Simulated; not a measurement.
Si₃Ge:
```yaml
crystal:
  lattice:
    - [3.88113, 0.00000, 0.00000]
    - [0.00000, 3.88113, 0.00000]
    - [0.00000, 0.00000, 5.47823]
  atoms:
    - { symbol: Si, position: [0.50000, 0.00000, 0.75517] }
    - { symbol: Si, position: [0.00000, 0.00000, 0.00000] }
    - { symbol: Si, position: [0.00000, 0.50000, 0.24483] }
    - { symbol: Ge, position: [0.50000, 0.50000, 0.50000] }
```

Relaxed with PBEsol. Special points in fractions of this cell's reciprocal vectors: Γ (0.000, 0.000, 0.000); X (0.000, 0.500, 0.000); M (0.500, 0.500, 0.000); Z (0.000, 0.000, 0.500); R (0.000, 0.500, 0.500); A (0.500, 0.500, 0.500).

List the band energies nearest the valence-band maximum at these points for DFT-PBEsol with spin–orbit coupling with PAW potentials.

In eV from the valence-band maximum; about four levels below and three above (degenerate sets whole), none deeper than 8.9 eV; points with the same levels are listed once.

```tsv
k	below	above
Γ	-0.03 -0.03 0.00 0.00	0.48 0.48 0.67 0.67
X	-1.57 -1.57 -1.31 -1.31	2.06 2.06 2.43 2.43
M	-2.96 -2.96 -2.91 -2.91	0.21 0.21 0.66 0.66
Z	-1.92 -1.92 -1.85 -1.85	0.78 0.78 1.10 1.10
R	-1.28 -1.28 -1.14 -1.14	0.87 0.87 1.32 1.32
A	-3.96 -3.96 -3.90 -3.90	4.07 4.07 4.25 4.25 4.26 4.26
```

Space group P-4m2. The start of the workflow was typed in or built on a structure type; neither database checked (COD, Materials Project) lists it. Its standing as an ambient phase is unchecked. The cell was relaxed with PBEsol under the symmetry of its start; of distortions, only those at the zone centre were tested.

Potentials: the earlier of the program's two PAW sets. The files were generated under PBE; for other functionals the program regenerates the frozen cores, and for LDA and PBEsol the local potential too.
